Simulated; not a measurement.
## RbNdSe2, first-principles data

RbNdSe2:
```yaml
crystal:
  lattice:
    - [2.18458, 1.26127, 7.93058]
    - [-2.18458, 1.26127, 7.93058]
    - [0.00000, -2.52253, 7.93058]
  atoms:
    - { symbol: Se, position: [0.23304, 0.23304, 0.23304], spin: -0.1 }
    - { symbol: Se, position: [0.76696, 0.76696, 0.76696], spin: -0.1 }
    - { symbol: Nd, position: [0.50000, 0.50000, 0.50000], spin: 3.1 }
    - { symbol: Rb, position: [0.00000, 0.00000, 0.00000] }
```

Space group R-3m (No. 166); conventional cell a = b = 4.3692 Å, c = 23.7917 Å, α = β = 90.00°, γ = 120.00°.

Method: plane-wave PAW r²SCAN. Structure relaxed to zero pressure with the same functional. Other levels are named where they apply.

### Cell and energy

- Volume per atom: 32.78 Å³
- Density: 4.91 g/cm³

### Electronic structure

- Band gap = 1.53 eV (indirect)
- Valence-band maximum = at Γ
- Conduction-band minimum = at L (3 equivalent valleys)
- Smallest direct gap on the standard path = 1.68 eV
- Weight of the conduction-edge state by species (Voronoi cells) = Nd 98 %
- Weight of the valence-edge state by species (Voronoi cells) = Se 87 %, Nd 12 %

### Magnetism

Magnetic order: ferromagnetic
Net moment: 0.75 μB per atom

The measured cell (COD 4318772, doi:10.1021/ic020324j; 153 K, pressure taken as ambient) has 31.93 Å³ per atom; the computed volume differs by 2.7 %, which includes thermal expansion and zero-point motion.

The workflow started from an entry of the Crystallography Open Database (COD, 153 K). Its standing as an ambient phase is unchecked. Symmetry was held in the r²SCAN relaxation; its stability against distortions is not shown here. Spin order of the final state: ferromagnetic, the only order run, not a proven ground state. The cell computed holds one magnetic atom, so no antiferromagnetic order was within reach. Caveat: open 4f shells can settle in a state that is not the lowest. Other orbital occupations within this spin state were not tried. No Hubbard U is applied. Point labels and valley counts follow the cell and symmetry of the run, lower than the named group. Spin–orbit coupling is left out wherever it is not named.

Potentials: the later of the program's two PAW sets.
